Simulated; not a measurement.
Values for one crystal, relaxed and computed with plane-wave PAW PBEsol; other levels are named.

* **Volume per atom**: 27.56 Å³
* **Electronic character**: metallic (no gap)
* **Bulk modulus (Birch–Murnaghan fit)**: 41.5 GPa
* **Gap with spin–orbit coupling**: none (metallic)
* **Zone-centre stability**: no imaginary mode at Γ
* **Mechanical stability**: unstable (C has a negative eigenvalue)
* **Pressure derivative B′**: 5.5

**Question.** Which compound is it?
A) Rh, fcc (Cu type)
B) Ag, diamond
C) Gd, hcp (Mg type)
D) Ir, bcc (W type)

**Answer.** B, Ag, diamond

Space group Fd-3m (diamond). The start of the workflow was typed in or built on a structure type; neither database checked (COD, Materials Project) lists it. It is not the phase usual at ambient conditions (space group No. 225). The PBEsol relaxation kept the symmetry of its start. No spin polarisation was allowed. Scalar-relativistic: spin–orbit coupling is off unless named, which matters more the heavier the elements.

Potentials: the earlier of the program's two PAW sets. The files were generated under PBE; for other functionals the program regenerates the frozen cores, and for LDA and PBEsol the local potential too.
